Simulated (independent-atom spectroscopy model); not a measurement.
## Angle-resolved photoemission from 0.86 nm Bi₂Se₃ on MgO

Simulated: angle-resolved photoelectron peak ratio of a uniform film on a substrate, with effective attenuation lengths from TPP-2M inelastic mean free paths (nominal band gaps) corrected for elastic scattering by the single-scattering albedo, Dirac-Hartree-Slater cross sections, magic-angle geometry in the dipole approximation. Angles are from the surface normal. Film Bi₂Se₃ (6.32 g/cm³) on MgO (3.58 g/cm³), photon energy 1486.7 eV, peaks Bi 4f7/2 (film) and Mg 1s (substrate).

Attenuation lengths: 2.32 nm for the film peak in the film, 0.594 nm for the substrate peak in the film and 0.545 nm in the substrate.

The ratio is R = R∞·[1 − exp(−d/(L_f cos θ))]/exp(−d/(L_s cos θ)), with L_f and L_s the first two lengths and R∞ = 1.109 the ratio of the bulk signals, which holds the third.

| emission angle (°) | film/substrate ratio |
| --- | --- |
| 0 | 1.46 |
| 10 | 1.52 |
| 20 | 1.69 |
| 30 | 2.06 |
| 40 | 2.82 |
| 45 | 3.51 |
| 50 | 4.63 |
| 55 | 6.60 |
